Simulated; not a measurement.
# RaSe (CsCl-type structure), explained

Computed with an electronic-structure code (plane waves, PAW, 600 eV cutoff): r²SCAN, scalar-relativistic, no spin polarisation, 6×6×6 k-mesh, Gaussian smearing of 0.05 eV; PAW files: the program's generated set soft_2.

This is a trial structure: the heavier alkaline earths' oxides and chalcogenides take the rock-salt structure.

The relaxed structure (symmetry read at 0.01 Å). The structure is cubic, space group Pm-3m (No. 221). The conventional cell has a = 4.084 Å, b = 4.084 Å, c = 4.084 Å, α = 90.00°, β = 90.00°, γ = 90.00°. Ra (site symmetry m-3m) is surrounded by 8 Se at 3.54 Å. Around Se (site symmetry m-3m) lie 8 Ra at 3.54 Å. (Shells end 15 % past the nearest neighbour.)

Results at this level of theory:

* Volume: 34.06 Å³/atom
* Band gap: 2.12 eV
* Smallest direct gap: 2.15 eV
* Bader charges: Ra 1.45; Se -1.45 e
* Formation energy from the elements (0 K, uncorrected): -2.09 eV/atom
* Bulk modulus (Birch–Murnaghan): 40 GPa
* Pressure derivative B0′: 4.4
* Shear modulus (Hill): 21 GPa
* Young's modulus: 54 GPa
* Poisson's ratio: 0.28
* Elastically stable: yes

Formal charges Ra²⁺, Se²⁻ balance and leave closed shells on every ion, so a band insulator is expected, and the gap is 2.12 eV.

Shannon's ionic radii give a check on the bond lengths: Ra²⁺ with 8 neighbours 1.48 Å + Se²⁻ 1.98 Å (six-fold value) = 3.46 Å against a computed mean of 3.54 Å. Sums and bonds agree within 3 %, so ion sizes set the bond lengths.

Bader charges against formal ones: Ra +1.45 (+2), Se −1.45 (−2). The cations give up 73 % of the formal charge; Bader charges stay under formal ones because the anions' density reaches into the cations' basins.

**Question.** How stiff is it, in energy terms?

**Answer.** B0·V0 = 39.8 GPa × 34.05 Å³ = 8.46 eV/atom sets the scale: near the minimum ΔE ≈ ½ B0 V0 x², with x = V/V0 − 1, and a pressure of 0.4 GPa squeezes the volume by about 1 %. At the ends of the curve: x = −4.0 % predicts 6.8 meV/atom and the run gives 7.3; x = +7.0 % predicts 20.7 meV/atom and the run gives 18.4. Compression costs more and expansion less than the parabola says, since the crystal stiffens as it shrinks; B0′ measures that.

**Question.** Which Debye temperature follows from the elastic moduli?

**Answer.** K = 40 GPa and G = 21 GPa (Hill). With a density of 7.435 g/cm³ (mean mass 152.5 u, 34.06 Å³/atom), K = 39.8 and G = 21.02 GPa from the unrounded constants, v_l = √((K + 4G/3)/ρ) = 3020 m/s and v_t = √(G/ρ) = 1680 m/s. The mean [(1/v_l³ + 2/v_t³)/3]^(−1/3) is 1870 m/s, and θ_D = (ħ/k_B)(6π²/V)^(1/3) v_m ≈ 170 K, with V the volume an atom.

Semilocal functionals underestimate band gaps, commonly by a third or more. Scalar-relativistic only: spin–orbit splittings of the heavy atoms' levels are missing.

Wall time of the runs with 2 atoms in the input, where recorded: r2SCAN single point (6 runs), 3.5 to 14 s each; r2SCAN elastic-constant run, 32 s. They ran on 2 threads of Arm Neoverse V2. Launch command: `dft run input.yaml --threads 2 --pin off --max-ram 3072MiB --backend cpu --events-out ev --progress --plain --runs-dir out`. Each time covers all that its run computed. The hosts were shared, and the program was a development build.
